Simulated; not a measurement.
The calculation used an electronic-structure code, DFT PBE, scalar-relativistic, plane waves, PAW. All cells share a 420 eV cutoff and Γ-centred k meshes spaced at most about 0.3 Å⁻¹ (about 0.25 or finer for metals, 2π included). No spin polarisation.

These are static total energies at zero pressure.

Compare these two cells of Ga2F3, each relaxed at this level.

1.

```
CELL_PARAMETERS angstrom
5.45590 0.00000 0.00000
0.00000 5.45590 0.00000
0.00000 0.00000 5.45590
ATOMIC_POSITIONS crystal
Ga 0.75000 0.75000 0.75000
Ga 0.75000 0.25000 0.25000
Ga 0.25000 0.25000 0.75000
Ga 0.25000 0.75000 0.25000
F 0.00000 0.50000 0.50000
F 0.00000 0.50000 0.00000
F 0.50000 0.00000 0.50000
F 0.00000 0.00000 0.50000
F 0.50000 0.00000 0.00000
F 0.50000 0.50000 0.00000
```

2.

```
CELL_PARAMETERS angstrom
4.20395 0.00000 0.00000
-2.10197 3.64072 0.00000
0.00000 0.00000 4.77047
ATOMIC_POSITIONS crystal
Ga 0.33333 0.66667 0.19158
Ga 0.66667 0.33333 0.80842
F 0.00000 0.00000 0.00000
F 0.33333 0.66667 0.59725
F 0.66667 0.33333 0.40275
```

Question: Which form is favoured at zero pressure, and by what margin per atom?

Answer: Cell 2 is lower, by 54 meV/atom. Cell 1 has space group Pn-3m (No. 224), 16.2 Å³/atom and no gap on its mesh; cell 2 has space group P-3m1 (No. 164), 14.6 Å³/atom and no gap. Counting F atoms around Ga (those within 1.25 times the shortest such distance or 1.15 times the sum of covalent radii; the shortest distance is added where it is long for a bond), cell 1 has Ga 6 from 2.4 Å and cell 2 has Ga 1. In cell 1, around Ga lie 6 F at 2.36 Å; F has 4 Ga at 2.36 Å and 4 F at 2.73 Å. In cell 2, Ga is surrounded by 1 F at 1.94 Å and 6 F at 2.59–2.63 Å; around F on a site of symmetry -3m lie 6 Ga at 2.59 Å and 6 F at 3.10 Å (long contacts); F on a site of symmetry 3m has 1 Ga at 1.94 Å, 3 F at 2.60 Å, 3 Ga at 2.63 Å, 1 Ga at 2.84 Å and 3 F at 3.10 Å. Both come from invented guesses.

Weakly bound directions are ill-defined at this level, which has no dispersion term (P-3m1), and this can change margins and order among such cells. In P-3m1 an odd number of electrons in the primitive cell allows no gap without spin; a larger cell or a magnetic state could open one. A magnetic state wasn't ruled out in cells without spin, among them Pn-3m, P-3m1. Cells relaxed within their symmetry can be saddle points.
